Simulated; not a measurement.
Be2C:
```
Be2C
1.0
    0.00000     2.16046     2.16046
    2.16046     0.00000     2.16046
    2.16046     2.16046     0.00000
Be C
2 1
Cartesian
  1.08023   1.08023   1.08023
  3.24069   3.24069   3.24069
  0.00000   0.00000   0.00000
```

Tensor components refer to the Cartesian frame of this cell.

Give the high-frequency dielectric tensor and the Born effective charge tensors of the independent atoms from DFPT, plane-wave PAW r²SCAN.


ε∞:
```
6.57  0.00  0.00
0.00  6.57  0.00
0.00  0.00  6.57
```
Z* of atom 1 (Be), rows: field, columns: displacement, in e:
```
1.56  0.00  0.00
0.00  1.56  0.00
0.00  0.00  1.56
```
Z* of atom 3 (C), rows: field, columns: displacement, in e:
```
-3.11   0.00   0.00
 0.00  -3.11   0.00
 0.00   0.00  -3.11
```

Space group Fm-3m (fluorite or antifluorite type). The cell was relaxed with r²SCAN under the symmetry of its start.

Potentials: the later of the program's two PAW sets.
